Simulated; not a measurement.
NaHO in space group Cmcm (No. 63; Na on 4c, H on 4c, O on 4c) at seven volumes, DFT-PBEsol with PAW potentials, shape and atoms relaxed at each. One row is withheld.

| V (Å³/atom) | P (GPa) | gap on the k-mesh (eV) |
|---|---|---|
| 9.475 | 3.46 | 3.34 |
| 9.787 | 2.04 | 3.21 |
| 10.100 | 0.89 | 3.10 |
| 10.412 | 0.00 | 2.99 |
| 10.725 | -0.65 | 2.89 |
| 11.037 | ? | ? |
| 11.349 | -1.35 | 2.70 |

### Question
Fit the shown pressures and predict the withheld one.

### Answer
Third-order Birch–Murnaghan: P = (3/2)B₀(x^(7/2) − x^(5/2))[1 + (3/4)(B′ − 4)(x − 1)] with x = (V₀/V)^(2/3). Least squares on the six rows gives V₀ = 10.419 Å³/atom, B₀ = 24.21 GPa, B′ = 9.15. At V = 11.037, x = 0.9623 and P = -1.06 GPa. The run itself gave -1.11 GPa.

### Question
Do the same for the gap.

### Answer
A parabola in y = ln(V/V₀) gives E_g = 2.99 + (-3.5)y + (2)y² eV; at y = 0.0576 that is 2.79 eV. The run gave 2.79 eV.

The first step of the workflow began from a Materials Project structure, measured or hypothetical; the Crystallography Open Database copy checked does not list it. COD files the formula under space group No. 11. Its standing as an ambient phase is unchecked. The PBEsol relaxation kept the symmetry of its start; whether a distortion lowers the energy is not shown.

Potentials: the later of the program's two PAW sets.
